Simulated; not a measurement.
SnS:
```
CELL_PARAMETERS angstrom
      8.43506     0.00000     0.00000
      0.00000     3.90711     0.00000
      0.00000     0.00000     6.25970
ATOMIC_POSITIONS crystal
  Sn 0.48590 0.25000 0.73623
  Sn 0.98590 0.25000 0.76377
  Sn 0.51410 0.75000 0.26377
  Sn 0.01410 0.75000 0.23623
  S  0.67466 0.25000 0.08403
  S  0.17466 0.25000 0.41597
  S  0.32534 0.75000 0.91597
  S  0.82534 0.75000 0.58403
```

Relaxed with r²SCAN. Special points in fractions of this cell's reciprocal vectors: Γ (0.000, 0.000, 0.000); X (0.500, 0.000, 0.000); S (0.500, 0.500, 0.000); Y (0.000, 0.500, 0.000); Z (0.000, 0.000, 0.500); U (0.500, 0.000, 0.500); R (0.500, 0.500, 0.500); T (0.000, 0.500, 0.500).

**Question.** List the band energies nearest the valence-band maximum at these points for the unnamed program at the r²SCAN with spin–orbit coupling level (PAW).

**Answer.** In eV from the valence-band maximum; about four levels below and three above (degenerate sets whole), none deeper than 8.9 eV; points with the same levels are listed once.

| k | below | above |
|---|---|---|
| Γ | -0.35 -0.35 -0.32 -0.32 | 1.78 1.78 2.28 2.28 |
| X | -0.28 -0.28 -0.28 -0.28 | 1.36 1.36 1.36 1.36 |
| S | -2.12 -2.12 -2.12 -2.12 | 1.34 1.34 1.34 1.34 |
| Y | -1.61 -1.61 -1.61 -1.61 | 2.32 2.32 2.32 2.32 |
| Z | -1.00 -1.00 -1.00 -1.00 | 1.54 1.54 1.54 1.54 |
| U | -1.01 -1.01 -1.01 -1.01 | 1.53 1.53 1.53 1.53 |
| R | -1.63 -1.63 -1.63 -1.63 -1.63 -1.63 -1.63 -1.63 | 2.42 2.42 2.42 2.42 |
| T | -1.01 -1.01 -1.01 -1.01 | 1.06 1.06 1.06 1.06 |

Space group Pnma. The cell was relaxed with r²SCAN under the symmetry of its start. The volume moved by 53 % from the start of the relaxation.

Potentials: the later of the program's two PAW sets.
